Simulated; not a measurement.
NbC2:
```
CELL_PARAMETERS angstrom
     -1.57858     1.57858     2.93041
      1.57858    -1.57858     2.93041
      1.57858     1.57858    -2.93041
ATOMIC_POSITIONS crystal
  Nb 0.00000 0.00000 0.00000
  C  0.61664 0.61664 0.00000
  C  0.38336 0.38336 0.00000
```

Relaxed with PBEsol. Special points in fractions of this cell's reciprocal vectors: Γ (0.000, 0.000, 0.000); X (0.000, 0.000, 0.500); P (0.250, 0.250, 0.250); N (0.000, 0.500, 0.000); M (0.500, 0.500, -0.500); S (0.323, 0.677, -0.323); S0 (-0.323, 0.323, 0.323); R (-0.145, 0.145, 0.500); G (0.500, 0.500, -0.145).

Task: List the band energies nearest the Fermi level at these points for the unnamed program at the PBEsol level (PAW).

Result: In eV from the Fermi level; about four levels below and three above (degenerate sets whole), none deeper than 8.9 eV; points with the same levels are listed once.

```tsv
k	below	above
Γ	-2.95 -2.95 -2.90 -2.90 -2.89	0.51 2.16 7.40 7.40
X	-5.98 -5.19 -4.15 -0.85	2.91 2.98 4.71
P	-6.33 -6.33 -3.13 -2.49 -2.49	2.98 3.08 3.47
N	-7.15 -6.47 -4.47	0.58 0.96 1.60
M	-4.22 -4.22 -3.81 -2.92	0.91 1.05 1.05
S	-7.83 -6.17 -4.38	0.51 1.15 1.53
R	-5.88 -4.71 -3.10 -0.53	2.20 3.63 5.10
```

Space group I4/mmm (MoSi2 or CaC2 type). The start of the workflow was typed in or built on a structure type; neither database checked (COD, Materials Project) lists it. Whether it is the stable phase at ambient conditions was not checked. Symmetry was held in the PBEsol relaxation; of distortions, only those at the zone centre were tested. No spin polarisation was allowed. The volume moved by -30 % from the start of the relaxation. Its formation energy is positive at this level, so the cell may be metastable or incomplete. Spin–orbit coupling is left out wherever it is not named.

Potentials: the earlier of the program's two PAW sets. The files were generated under PBE; for other functionals the program regenerates the frozen cores, and for LDA and PBEsol the local potential too.
